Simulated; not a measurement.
Unnamed-code input:

Unnamed-code input:
```yaml
crystal:
  lattice:
    - [1.35234718, -5.5214172844, 0.0]
    - [1.35234718, 5.5214172844, 0.0]
    - [0.0, 0.0, 4.4748763248]
  atoms:
    - { symbol: Ag, position: [0.6855424019, 0.3144575981, 0.25] }
    - { symbol: W, position: [0.9415825602, 0.0584174398, 0.25] }
    - { symbol: Ag, position: [0.3144575981, 0.6855424019, 0.75] }
    - { symbol: W, position: [0.0584174398, 0.9415825602, 0.75] }
kpoints:
  mp_grid: { grid: [15, 15, 9] }
hamiltonian:
  xc: r2scan
  pseudopotentials: { kind: paw }
scf:
  occupations: { method: gaussian, width: 0.1 }
relax:
  f_tol: 0.002
  max_steps: 60
  cell: { stress_tol: 0.015 }
output: { eigenvalues: true }
```

Output (shortened):

```
Relaxation: its limit of steps is 60 (relax.max_steps)
basis.fft_grid_basis auto: the FFT boxes are laid along the combinations [[1, 1, 0], [0, 1, 0], [0, 0, 1]] of the cell's own vectors, 2.705, 5.685 and 4.475 Å …
Pseudopotentials: kind: paw
Pseudopotential: Ag, paw, valence charge 19
Pseudopotential: W, paw, valence charge 14
Functional definition: r2SCAN
Crystal: 4 atoms, lattice volume = 66.827 Å³
Basis set: ecut = 500 eV, 1693 PW (Γ), FFT grids on a1+a2, a2, a3, exchange–correlation on 80×180×144 points (64 copies of the dense FFT grid, shifted against one another)
Bands: 40, of which v1, the nominal top of the filled ones, is band 33 counted from 1 (32 counted from 0)
Symmetry: 8 space group operations
Space group: Cmcm (ITA 63), of the structure as read, at distance tolerance 4.1e-5 Å
k-points: 320 of 2025
PAW frozen core: Ag, regenerated for the run's functional
PAW frozen core: W, regenerated for the run's functional
Initial wavefunctions: pseudopotential atomic-orbital guess
Eigensolver: davidson
Functional: x = r2scan, c = r2scan; τ floored in thin density (d = 2e-4 eV/Å³)
all-band conjugate gradients solve this SCF's bands
SCF 1 converged in 7 iterations: F = -35999.345402 eV  dr2 = 4.00e-8
relax step   1: F+E_penalty+E_count = -35999.34540177 eV  Δ(F+E_penalty+E_count) = +0.000e0 eV  max|allowed force component| = 2.428e-2 eV/Å  Δτ_max = 0.0000 Å  P = -0.030 GPa  Ω = 66.827 Å³  (7 SCF iters, dr2 threshold 1.00e-7 eV, accepted)
density extrapolation: transplant  |δρ|_rms = 4.735e-2 e/Å³  SAD shift = 3.057e-2 e/Å³
Crystal: 4 atoms, lattice volume = 66.844 Å³
Basis set: ecut = 500 eV, 1697 PW (Γ), FFT grids on a1+a2, a2, a3, exchange–correlation on 80×180×144 points (64 copies of the dense FFT grid, shifted against one another)
Initial density: handed on by an earlier stage of this run
Initial wavefunctions: those handed on with the density
SCF 2 converged in 7 iterations: F = -35999.345286 eV  dr2 = 2.04e-8
relax step   2: F+E_penalty+E_count = -35999.34528632 eV  Δ(F+E_penalty+E_count) = +1.154e-4 eV  max|allowed force component| = 3.301e-2 eV/Å  Δτ_max = 0.0080 Å  P = -0.065 GPa  Ω = 66.844 Å³  energy of the carried Pulay correction = -1.162e-5 eV  (7 SCF …
density extrapolation: transplant  |δρ|_rms = 4.730e-2 e/Å³  SAD shift = 1.779e-2 e/Å³
Crystal: 4 atoms, lattice volume = 66.809 Å³
SCF 3 converged in 10 iterations: F = -35999.345548 eV  dr2 = 2.49e-12
relax step   3: F+E_penalty+E_count = -35999.34554787 eV  Δ(F+E_penalty+E_count) = -1.461e-4 eV  max|allowed force component| = 1.968e-3 eV/Å  Δτ_max = 0.0034 Å  P = +0.018 GPa  Ω = 66.809 Å³  energy of the carried Pulay correction = +1.156e-5 eV  (10 SCF iters, accepted)
density extrapolation: transplant  |δρ|_rms = 4.733e-2 e/Å³  SAD shift = 3.660e-4 e/Å³
Crystal: 4 atoms, lattice volume = 66.819 Å³
SCF 4 converged in 4 iterations: F = -35999.345542 eV  dr2 = 3.30e-9
relax step   4: F+E_penalty+E_count = -35999.34554242 eV  Δ(F+E_penalty+E_count) = +5.446e-6 eV  max|allowed force component| = 5.534e-4 eV/Å  Δτ_max = 0.0001 Å  P = -0.008 GPa  Ω = 66.819 Å³  energy of the carried Pulay correction = +5.270e-6 eV  (4 SCF …
Crystal: 4 atoms, lattice volume = 66.819 Å³
Initial wavefunctions: pseudopotential atomic-orbital guess (no wavefunctions were taken with the density)
SCF 5 converged in 6 iterations: F = -35999.345539 eV  dr2 = 2.46e-13
relax step   5: F+E_penalty+E_count = -35999.34553915 eV  Δ(F+E_penalty+E_count) = +3.271e-6 eV  max|allowed force component| = 5.423e-4 eV/Å  Δτ_max = 0.0000 Å  P = -0.008 GPa  Ω = 66.819 Å³  stress off target by 1.43e-2 GPa  SCF on the basis re-selected at …
SCF converged after 6 iterations
Stability not checked: this state was not tested for a lower state beside it, because too few of the mixer's solves of this state at the end of the SCF gave a …
Free energy (F): -35999.345539 eV
Harris-Foulkes:  -35999.345539 eV  (|F-HF|=2.18e-11)
Internal energy: -35999.335344 eV  (E = F + TS)
E sigma→0 (E₀):  -35999.340441 eV
Entropy (-TS):   -0.010195 eV (-2.549 meV/atom)
Fermi energy:    19.549340 eV
--- Per-component energies (eV) ---
  E_band       = -707.374882
  E_kinetic    = 1953.593095
  E_local      = -5865.890677  (includes V_loc(G=0)·N_el)
  E_nonlocal   = 165.686670
  E_hartree    = 2567.281709
  E_xc         = -853.831296
  E_vxc        = -1044.820293  (∫ρ·V_xc dr)
  E_paw        = -25028.139774  (= ΣΔE_a)
  E_vpaw       = -1115.627469  (= ΣTr[D̂ρ^β])
  E_aug_tail   = 0.000017  (compensation charges beyond the density's cutoff)
  E_vtau       = 65.120367  (kinetic-family band-sum trace: ∫τ·v_τ [+ j·A + Jᵃ·Aᵃ] dr)
  E_ewald      = -8935.840569
  E_core_change = -2.194519  (= ΣΔE_core)
  E_smearing   = -0.010195  (= −TS)
  E_closure    =  0.000000  (closes the sum)
  Σ components = -35999.345539   (vs F -35999.345539, Δ=0.00e0)
--- Forces (eV/Å), atoms counted from 1 ---
  atom   1  Ag     0.00000000     0.00005613     0.00000000
  atom   2  W      0.00000000     0.00054226     0.00000000
  atom   3  Ag     0.00000000    -0.00005613     0.00000000
  atom   4  W      0.00000000    -0.00054226     0.00000000
  max |Σ_I F_I| component: 0.00e0 eV/Å
--- Stress (GPa, compression-positive) ---
       -0.014283       0.000000       0.000000
        0.000000      -0.001948       0.000000
        0.000000       0.000000      -0.008499
  P = ⅓ Tr σ = -0.0082 GPa (-0.082 kbar)
  The stress holds the Pulay correction. Without it, at fixed plane waves, as pw.x and ABINIT print it: P = -0.1142 GPa
  The stress includes an estimate of the error left by incomplete SCF convergence (largest component  0.0000 GPa …
--- Band table (eV; the first three rows and the last of 320) ---
  k-point 0: bands = ["-75.6311", "-75.6234", "-56.2898", "-56.1575", "-38.2665", "-38.2471", "-38.2292", "-38.1624", "-38.1185", "-38.1009", "-20.3775", "-20.0663", "-19.8139", "-19.3979", "-19.2499", "-19.2372", "10.4730", "12.5117", "12.8277", "13.1135", …
  k-point 1: bands = ["-75.6309", "-75.6236", "-56.2858", "-56.1615", "-38.2666", "-38.2507", "-38.2242", "-38.1637", "-38.1180", "-38.1015", "-20.3737", "-20.0794", "-19.7909", "-19.3935", "-19.2544", "-19.2510", "10.6037", "12.5386", "12.8096", "13.0580", …
  k-point 2: bands = ["-75.6302", "-75.6243", "-56.2744", "-56.1731", "-38.2669", "-38.2565", "-38.2143", "-38.1676", "-38.1164", "-38.1030", "-20.3595", "-20.1161", "-19.7280", "-19.3807", "-19.2915", "-19.2673", "10.9817", "12.5978", "12.7469", "12.8963", …
  k-point 319: bands = ["-75.6279", "-75.6266", "-56.2355", "-56.2125", "-38.2659", "-38.2641", "-38.1923", "-38.1823", "-38.1112", "-38.1082", "-20.2890", "-20.2326", "-19.5391", "-19.4407", "-19.3370", "-19.3113", "12.6279", "12.6802", "12.8934", "13.2438", …
  band table: 40 of 40 bands, residual norms ≤ 1.0e-3 eV
--- Relaxed structure (4 steps of the walk, 3 accepted, 1 SCFs on fresh bases) ---
  F+E_penalty+E_count = -35999.34553915 eV   max|allowed force component| = 5.423e-4 eV/Å   (the final SCF, on the basis selected at the relaxed cell)
to start a new deck from the relaxed geometry:
  cell:  # Å, volume = 66.8187 Å³
    - [1.351497993069688, -5.519955383611949, 0.0]
    - [1.351497993069688, 5.519955383611949, 0.0]
    - [0.0, 0.0, 4.478339791208145]
  atoms:
    - { symbol: Ag, position: [0.6858437783430484, 0.31415622165695184, 0.25] }
    - { symbol: W, position: [0.9416883003132114, 0.05831169968678862, 0.25] }
    - { symbol: Ag, position: [0.31415622165695184, 0.6858437783430484, 0.7500000000000001] }
    - { symbol: W, position: [0.05831169968678862, 0.9416883003132114, 0.7500000000000001] }
```

Cost: around 7 core-minutes (rough) on shared cores.

The start of the workflow was typed in or built on a structure type; neither database checked (COD, Materials Project) lists it. Its standing as an ambient phase is unchecked. Symmetry was held in the r²SCAN relaxation; whether a distortion lowers the energy is not shown. The run is not spin-polarised. Its formation energy is positive at this level, so this hypothetical AgW cell is unstable against separation into the elements. Scalar-relativistic: spin–orbit coupling is off unless named, which matters more the heavier the elements.

Potentials: the later of the program's two PAW sets.

The unnamed code is a plane-wave DFT program.
